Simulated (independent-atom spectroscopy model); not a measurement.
# Angle-resolved photoemission from 1.3 nm Pt on SiC

Simulated: angle-resolved photoelectron peak ratio of a uniform film on a substrate, with effective attenuation lengths from TPP-2M inelastic mean free paths (nominal band gaps) corrected for elastic scattering by the single-scattering albedo, Dirac-Hartree-Slater cross sections, magic-angle geometry in the dipole approximation. Angles are from the surface normal. Film Pt (20.78 g/cm³) on SiC (3.21 g/cm³), photon energy 1486.7 eV, peaks Pt 4d5/2 (film) and C 1s (substrate).

Attenuation lengths: 1.02 nm for the film peak in the film, 1.04 nm for the substrate peak in the film and 2.32 nm in the substrate.

The ratio is R = R∞·[1 − exp(−d/(L_f cos θ))]/exp(−d/(L_s cos θ)), with L_f and L_s the first two lengths and R∞ = 6.674 the ratio of the bulk signals, which holds the third.

```tsv
emission angle (°)	film/substrate ratio
0	16.9
10	17.3
20	18.8
30	21.9
40	27.8
45	32.9
50	40.5
55	53.0
```
